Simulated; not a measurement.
With PBE (plane waves, PAW), HfO2 in the orthorhombic phase (Pca2_1; Hf on 4a, O on 4a, O on 4a) relaxes to a = 5.294 Å, b = 5.070 Å, c = 5.102 Å. O on 4a has 3 nearest neighbours from 2.04 Å (trigonal planar). Its formation energy from the elements is -3.41 eV/atom, with no fitted shifts.

It is gapped at this level: 4.37 eV (indirect). Gap from PBE with spin–orbit coupling: 4.31 eV. Electrons at the band edge weigh 1.3, 1.9, 6.3 mₑ (principal values). The hole mass is 1.0, 2.0, 15 mₑ (principal values).

The bulk modulus is 191 GPa.

The cell was relaxed with PBE under the symmetry of its start. The run is not spin-polarised. The references are the lowest solids computed at this level, not always the standard phases (solids in place of the gases). Spin–orbit coupling is left out wherever it is not named.

Potentials: the earlier of the program's two PAW sets.
